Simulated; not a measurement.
Crystals of one structure type (CdI2 type), relaxed and computed with an electronic-structure code at the r²SCAN+D4 level (PAW).

```json
[
 {"crystal": "TiS2", "a (Å)": "3.415", "V (Å³/atom)": "19.49", "gap (eV)": "0.17", "ΔH_f (eV/atom)": "-1.52", "B₀ by P(V) fit (GPa)": "28.3"},
 {"crystal": "ZrS2", "a (Å)": "3.680", "V (Å³/atom)": "23.20", "gap (eV)": "1.26", "ΔH_f (eV/atom)": "-1.81", "B₀ by P(V) fit (GPa)": "23.3"},
 {"crystal": "SnS2", "a (Å)": "3.663", "V (Å³/atom)": "23.27", "gap (eV)": "1.79", "ΔH_f (eV/atom)": "-0.52", "B₀ by P(V) fit (GPa)": "22.2"},
 {"crystal": "TaS2", "a (Å)": "3.370", "V (Å³/atom)": "19.71", "gap (eV)": "none", "ΔH_f (eV/atom)": "-1.20", "B₀ by P(V) fit (GPa)": "31.4"}
]
```

All cells were relaxed under the symmetry of their starts (and spin orders); stability against distortions was not tested throughout. Rows with no word on spin ran without spin polarisation. Spin–orbit coupling is left out wherever it is not named.

Potentials: the later of the program's two PAW sets.

Formation energies count from the lowest solids of the elements computed at the same level, not from gases.
